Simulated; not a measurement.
Ge$_{2}$Sb$_{2}$Te$_{5}$:
```xyz
9
Lattice="6.8838 3.0317 0.0000 -6.8838 3.0317 0.0000 -6.8249 0.0000 6.8918" Properties=species:S:1:pos:R:3 pbc="T T T"
Ge    -0.0174     3.0317     0.2517
Ge     4.4345     3.0317     1.3731
Sb    -5.4470     3.0317     2.9756
Sb    -1.5279     3.0317     4.1359
Te    -8.2412     3.0317     4.0049
Te    -4.1360     3.0317     5.4772
Te    -0.0148     3.0317     6.8146
Te    -2.6874     3.0317     1.3003
Te     1.3621     3.0317     2.6111
```

The unnamed program at the r²SCAN level (PAW) gives a gap of 0.06 eV without spin–orbit coupling, maximum off the standard path, at k = (-0.139, -0.470, -0.436), minimum on the Γ–C line, 80 % of the way from Γ.

Q: What happens when spin–orbit coupling is switched on?

A: About 0.15 eV is left on the mesh and path.

Space group Cm. The first step of the workflow began from a Materials Project structure, measured or hypothetical; the Crystallography Open Database copy checked does not list it. It is not the phase usual at ambient conditions (space group No. 164). The r²SCAN relaxation kept the symmetry of its start; its stability against distortions is not shown here.

Potentials: the later of the program's two PAW sets.
